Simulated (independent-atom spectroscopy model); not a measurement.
Simulated ion backscattering from a thin film (Rutherford cross sections with L'Ecuyer screening, mean atomic weights, no energy loss or resonances); ideal resolution, and atoms about as light as the ion give no peak. Conditions: 1.5 MeV ⁴He ions, scattering angle 160°.

**Question.** Every element of the compound shows at least one peak. Which elements are present, and in what ratio?

```
energy (keV)  relative intensity
         391                 4.0
        1256               100.0
```

In this model the signal per atom, relative to the largest, is 0.0202 for the peak at 391, 1.00 for the peak at 1256.

**Answer.** SrC₂. Assignments: 391 C, 1256 Sr. Intensity over signal per atom gives C 4.0/0.0202 ≈ 200, Sr 100.0/1.00 ≈ 100, in the ratio 2 : 1.
